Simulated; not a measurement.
**Question.** NbAs in space group I4_1md (No. 109; Nb on 4a, As on 4a) is relaxed with PBEsol in a plane-wave PAW code. What lattice parameters of the conventional cell result?

**Answer.** a = 3.439 Å, c = 11.595 Å.

**Question.** Give the free coordinates with the occupied sites.

**Answer.** In one choice of origin and axes:

```tsv
atom	site	symmetry	x	y	z
Nb	4a	2mm.	0.0000	0.0000	0.7492
As	4a	2mm.	0.0000	0.0000	0.1678
```

**Question.** Is it a metal or does it have a gap at this level?

**Answer.** No gap at this level.

The cell was relaxed with PBEsol under the symmetry of its start. No spin polarisation was allowed. A small band overlap can be real or an error of a semilocal functional. Spin–orbit coupling is left out wherever it is not named.

Potentials: the earlier of the program's two PAW sets. The files were generated under PBE; for other functionals the program regenerates the frozen cores, and for LDA and PBEsol the local potential too.
